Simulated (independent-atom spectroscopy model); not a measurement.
X-ray reflectivity of Au / TiSi₂ / GaAs / Si

Calculated: specular X-ray reflectivity by Parratt recursion with Névot-Croce roughness and Henke factors; no beam divergence or background; θ is the grazing angle of incidence, not 2θ. Photon energy 8047.8 eV; layers from the top.

```tsv
layer	density (g/cm³)	thickness (nm)	roughness of its top (nm)
Au	18.83	3.7	0.17
TiSi₂	3.52	17.9	0.46
GaAs	4.86	1.67	0.56
Si	2.33	substrate	0.56
```

```tsv
θ (°)	log₁₀ R
0.09	-0.02
0.13	-0.03
0.17	-0.03
0.21	-0.05
0.25	-0.07
0.29	-0.12
0.33	-0.22
0.37	-0.24
0.41	-0.31
0.45	-0.42
0.49	-0.47
0.53	-0.52
0.57	-0.61
0.61	-0.73
0.65	-0.82
0.69	-0.88
0.73	-0.96
0.77	-1.10
0.81	-1.26
0.85	-1.36
0.89	-1.43
0.93	-1.56
0.97	-1.76
1.01	-1.97
1.05	-2.09
1.09	-2.19
1.13	-2.40
1.17	-2.74
1.21	-3.03
1.25	-3.07
1.29	-3.16
1.33	-3.43
1.37	-3.47
1.41	-3.19
1.45	-3.06
1.49	-3.07
1.53	-3.09
1.57	-3.02
1.61	-2.92
1.65	-2.91
1.69	-2.95
1.73	-3.01
1.77	-3.01
1.81	-3.00
1.85	-3.03
1.89	-3.11
1.93	-3.19
1.97	-3.24
2.01	-3.28
2.05	-3.35
```

The reflectivity stays below one half from 0.41° on. Away from its ends the grid shows 2 minima deeper than 0.02 in log₁₀ R, and log₁₀ R is -3.4 at 2.05°.
